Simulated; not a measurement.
**YTh**

Level of theory: DFT, PBEsol, scalar-relativistic, no spin polarisation; plane waves to 420 eV with PAW datasets, Γ-centred 10×10×10 mesh, 0.05 eV Gaussian smearing; PAW files: the program's generated set soft_2.

```xyz
2
Lattice="1.7624 1.0175 5.6650 -1.7624 1.0175 5.6650 0.0000 -2.0350 5.6650" Properties=species:S:1:pos:R:3 pbc="T T T"
Th    0.0000    0.0000    0.0000
Y     0.0000    0.0000    8.4976
```

The chain of runs began from a structure of the Materials Project database, expanded in volume; all values here are this work's own. Such entries can be computed or ordered models and not known phases.

The pressure at this geometry is -0.2 GPa.

**Question.** Which orbitals carry the states at the Fermi level, and how many states are there?

**Answer.** Within 0.1 eV of it: Th 6d 41 %, Y 4d 33 %, Th 5f 18 % (shares among the projected shells; no valence p shell of Th is among them; no valence p shell of Y is among them). The density of states at the Fermi level is about 3 states/eV per cell, averaged over 0.3 eV.

Density of states (tetrahedra, averaged over 0.4 eV; states/eV per cell of 2 atoms; energy in eV from the Fermi level; projections on Löwdin-orthogonalised atomic orbitals, summed over sites):

```csv
E,total,Th 6d,Y 4d,Th 5f,Th 7s,Y 5s
-4.85,0.02,0.00,0.00,0.00,0.01,0.01
-4.45,0.10,0.00,0.00,0.00,0.05,0.04
-4.05,0.17,0.00,0.00,0.00,0.08,0.06
-3.65,0.25,0.01,0.01,0.00,0.11,0.09
-3.25,0.35,0.03,0.01,0.00,0.15,0.12
-2.85,0.63,0.15,0.07,0.00,0.18,0.18
-2.45,2.02,0.89,0.40,0.02,0.28,0.31
-2.05,2.45,1.25,0.52,0.05,0.24,0.27
-1.65,2.35,1.16,0.70,0.08,0.20,0.12
-1.25,2.91,1.38,1.06,0.14,0.15,0.08
-0.85,2.58,1.17,0.97,0.23,0.07,0.04
-0.45,1.72,0.78,0.57,0.25,0.03,0.02
-0.05,3.07,1.26,1.00,0.53,0.07,0.06
0.35,3.20,0.87,1.21,0.70,0.09,0.17
0.75,3.90,0.88,1.43,1.04,0.11,0.20
1.15,3.14,0.71,0.99,1.09,0.07,0.09
1.55,7.51,1.29,2.02,3.91,0.08,0.03
```

With 23 valence electrons in the calculation's cell and no magnetic order, the bands, two electrons each, can't all be full or empty: band theory demands a metal. (Only strong correlation, outside this picture, could make a Mott insulator of it.)

These numbers lack spin–orbit coupling.

The PBEsol single point behind this (2 atoms in its input) took 6.2 s on 4 threads (processor not recorded). The program was a development build.
